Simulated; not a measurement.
Input:

Input:
```yaml
crystal:
  lattice:
    - [3.6914595381, 0.0, 0.0]
    - [-1.8457297691, 3.1968977371, 0.0]
    - [0.0, 0.0, 6.0985010162]
  atoms:
    - { symbol: Zr, position: [0.0, 0.0, 0.0] }
    - { symbol: S, position: [0.6666666667, 0.3333333333, 0.7644268153] }
    - { symbol: S, position: [0.3333333333, 0.6666666667, 0.2355731847] }
kpoints:
  mp_grid: { grid: [9, 9, 5] }
  band_path:
    path:
      - [[0.0, 0.0, 0.0], [0.5, 0.0, 0.0], [0.3333333333, 0.3333333333, 0.0], [0.0, 0.0, 0.0], [0.0, 0.0, 0.5], [0.5, 0.0, 0.5], [0.3333333333, 0.3333333333, 0.5], [0.0, 0.0, 0.5]]  # Γ-M-K-Γ-A-L-H-A
      - [[0.5, 0.0, 0.5], [0.5, 0.0, 0.0]]  # L-M
      - [[0.3333333333, 0.3333333333, 0.5], [0.3333333333, 0.3333333333, 0.0]]  # H-K
      - [VBM, CBM]
    npoints: 12
hamiltonian:
  xc: r2scan
  pseudopotentials: { paw: { folder: ./paw }, kind: paw }
scf:
  n_extra_bands: 8
  convergence: { dr2_threshold: 0.0000000001 }
  occupations: { method: fixed }
checkpoint: { write: static.run }
output:
  forces: true
  stress: true
  eigenvalues: true
  cutoff_correction: 700 eV
  dos:
    e_range: [-15.0, 12.0]
    de: 0.05
    nscf_kmesh: { grid: [13, 13, 7] }
    projected: { site_lists: { cell: [S, Zr] } }
```

Output (shortened):

```
Pseudopotential: Zr, paw, valence charge 12
Pseudopotential: S, paw, valence charge 6
Functional definition: r2SCAN
Crystal: 3 atoms, lattice volume = 71.970 Å³
Basis set: ecut = 500 eV, 1811 PW (Γ), exchange–correlation on 108×108×180 points (64 copies of the dense FFT grid, shifted against one another)
Bands: 20, of which v1, the nominal top of the filled ones, is band 12 counted from 1 (11 counted from 0)
Symmetry: 12 space group operations
Space group: P-3m1 (ITA 164), of the structure as read, at distance tolerance 4.2e-5 Å
k-points: 50 of 405
SCF iter   1: F=—  HF=-6012.651313 eV  |F-HF|=—  |Δ(HF+E_count)|=         —  Δρ=4.19e-2  dr2=3.47e0  dr2_τ=7.57e-2  ethr=3.10e-3  ⟨swp⟩=4.8  Hψ=4547  notcnv=0  defer=292
preconditioner: auto → Resta (q_TF=auto, 2.272 Å⁻¹)
SCF iter   2: F=—  HF=-6012.101070 eV  |F-HF|=—  |Δ(HF+E_count)|=   5.50e-1  Δρ=2.14e-2  dr2=4.75e-1  dr2_τ=2.07e-2  ethr=3.10e-3  ⟨swp⟩=2.3  Hψ=1639  notcnv=0  defer=293
SCF iter   3: F=—  HF=-6012.057627 eV  |F-HF|=—  |Δ(HF+E_count)|=   4.34e-2  Δρ=9.05e-3  dr2=6.85e-2  dr2_τ=1.39e-2  ethr=1.98e-3  ⟨swp⟩=2.0  Hψ=1303  notcnv=0  defer=289
SCF iter   4: F=—  HF=-6012.066590 eV  |F-HF|=—  |Δ(HF+E_count)|=   8.96e-3  Δρ=3.34e-3  dr2=6.87e-3  dr2_τ=2.60e-4  ethr=2.86e-4  ⟨swp⟩=2.8  Hψ=1243  notcnv=0  defer=297
SCF iter   5: F=—  HF=-6012.068617 eV  |F-HF|=—  |Δ(HF+E_count)|=   2.03e-3  Δρ=4.12e-4  dr2=2.09e-4  dr2_τ=2.17e-5  ethr=2.86e-5  ⟨swp⟩=2.2  Hψ=1343  notcnv=0  defer=297
SCF iter   6: F=—  HF=-6012.068677 eV  |F-HF|=—  |Δ(HF+E_count)|=   6.03e-5  Δρ=1.16e-4  dr2=1.03e-5  dr2_τ=2.05e-6  ethr=8.73e-7  ⟨swp⟩=2.0  Hψ=1347  notcnv=0  defer=281
SCF iter   7: F=—  HF=-6012.068682 eV  |F-HF|=—  |Δ(HF+E_count)|=   4.53e-6  Δρ=2.99e-5  dr2=8.37e-7  dr2_τ=2.98e-8  ethr=4.30e-8  ⟨swp⟩=2.2  Hψ=1300  notcnv=0  defer=203
SCF iter   8: F=—  HF=-6012.068681 eV  |F-HF|=—  |Δ(HF+E_count)|=   4.59e-7  Δρ=3.74e-6  dr2=1.77e-8  dr2_τ=1.89e-9  ethr=3.49e-9  ⟨swp⟩=2.1  Hψ=1323  notcnv=0  defer=142
SCF iter  10: F=-6012.068681 eV  HF=-6012.068681 eV  |F-HF|=1.73e-11  |Δ(HF+E_count)|=  3.38e-10  Δρ=2.12e-7  dr2=5.22e-11  dr2_τ=3.86e-12  ethr=1.00e-12  ⟨swp⟩=13.3  Hψ=7025  notcnv=0
SCF 1 converged in 10 iterations: F = -6012.068681 eV  dr2 = 5.22e-11
NSCF: frozen V_eff on 34 k-points
NSCF: frozen V_eff on 34 k-points
NSCF: frozen V_eff on 34 k-points
NSCF: frozen V_eff on 34 k-points
NSCF: frozen V_eff on 15 k-points
NSCF: frozen V_eff on 8 k-points
NSCF: frozen V_eff on 17 k-points
NSCF: frozen V_eff on 14 k-points
NSCF: frozen V_eff on 9 k-points
NSCF: frozen V_eff on 21 k-points
NSCF: frozen V_eff on 14 k-points
NSCF: frozen V_eff on 4 k-points
NSCF: frozen V_eff on 14 k-points
NSCF: frozen V_eff on 8 k-points
NSCF: frozen V_eff on 8 k-points
NSCF: frozen V_eff on 9 k-points
NSCF: frozen V_eff on 9 k-points
NSCF: frozen V_eff on 13 k-points
NSCF: frozen V_eff on 11 k-points
NSCF: frozen V_eff on 11 k-points
NSCF: frozen V_eff on 9 k-points
NSCF: frozen V_eff on 9 k-points
NSCF: frozen V_eff on 9 k-points
NSCF: frozen V_eff on 9 k-points
NSCF: frozen V_eff on 13 k-points
NSCF: frozen V_eff on 8 k-points
NSCF: frozen V_eff on 124 k-points
NSCF: frozen V_eff on 126 k-points
SCF converged after 10 iterations
Free energy (F): -6012.068681 eV
Harris-Foulkes:  -6012.068681 eV  (|F-HF|=1.73e-11)
Internal energy: -6012.068681 eV  (E = F + TS)
E sigma→0 (E₀):  -6012.068681 eV
Estimated correction to a cutoff of 700 eV: -0.004649 eV
Fermi energy:    6.052905 eV
--- Per-component energies (eV) ---
  E_band       = -199.267254
  E_kinetic    = 525.329614
  E_local      = -1393.324695  (includes V_loc(G=0)·N_el)
  E_nonlocal   = 140.681154
  E_hartree    = 501.923315
  E_xc         = -317.600643
  E_vxc        = -380.965574  (∫ρ·V_xc dr)
  E_paw        = -4214.813004  (= ΣΔE_a)
  E_vpaw       = -115.265448  (= ΣTr[D̂ρ^β])
  E_aug_tail   = -0.000009  (compensation charges beyond the density's cutoff)
  E_vtau       = 20.430938  (kinetic-family band-sum trace: ∫τ·v_τ [+ j·A + Jᵃ·Aᵃ] dr)
  E_ewald      = -1253.880137
  E_core_change = -0.384275  (= ΣΔE_core)
  E_smearing   =  0.000000  (= −TS)
  E_closure    =  0.000000  (closes the sum)
  Σ components = -6012.068681   (vs F -6012.068681, Δ=0.00e0)
  [band-id]    e_kinetic+e_local+e_nonlocal+2·e_hartree+e_vxc+e_vpaw+e_augmentation_tail+e_vtau = -199.267390   (vs E_band -199.267254, Δ=-1.36e-4)
--- Forces (eV/Å), atoms counted from 1 ---
  atom   1  Zr     0.00000000     0.00000000     0.00000000
  atom   2  S      0.00000000     0.00000000    -0.00026712
  atom   3  S      0.00000000     0.00000000     0.00026712
  max |Σ_I F_I| component: 9.25e-18 eV/Å
--- Stress (GPa, compression-positive) ---
        0.004247       0.000000       0.000000
        0.000000       0.004247       0.000000
        0.000000       0.000000       0.003268
  P = ⅓ Tr σ = 0.0039 GPa (0.039 kbar)
--- Band table (eV; the first three rows and the last of 50) ---
  k-point 0: bands = ["-44.5916", "-21.9148", "-21.7660", "-21.7660", "-7.0237", "-5.5933", "1.8314", "3.1932", "3.1932", "5.9712", "5.9712", "5.9853", "7.9834", "7.9834", "8.8878", "11.4417", "11.4417", "12.5952", "12.5975", "16.2380"]
  k-point 1: bands = ["-44.5916", "-21.9149", "-21.7660", "-21.7660", "-6.9718", "-5.6777", "2.0683", "3.2017", "3.2017", "5.5016", "5.9406", "5.9406", "7.9754", "7.9754", "9.0536", "11.5297", "11.5297", "12.6617", "13.0748", "16.3039"]
  k-point 2: bands = ["-44.5916", "-21.9151", "-21.7660", "-21.7660", "-6.8722", "-5.8282", "2.5855", "3.2157", "3.2157", "4.6787", "5.8917", "5.8917", "7.9624", "7.9624", "9.2215", "11.6789", "11.6789", "12.8913", "14.0480", "15.9562"]
  k-point 49: bands = ["-44.5708", "-21.9418", "-21.9418", "-21.8489", "-5.7618", "-5.7618", "2.6381", "2.6381", "2.9480", "4.2469", "4.2548", "4.2548", "8.7209", "9.4120", "9.4120", "11.8475", "11.8475", "14.7676", "15.3937", "15.3937"]
```

Cost: very roughly 60 core-seconds on shared cores.

The r²SCAN relaxation kept the symmetry of its start. No spin polarisation was allowed. A crystal of weakly bound layers computed without a dispersion correction: the cell and the soft elastic constants depend strongly on that. Scalar-relativistic: spin–orbit coupling is off unless named, which matters more the heavier the elements.

Potentials: the earlier of the program's two PAW sets. The files were generated under PBE; for other functionals the program regenerates the frozen cores, and for LDA and PBEsol the local potential too.

The program is a plane-wave DFT code.
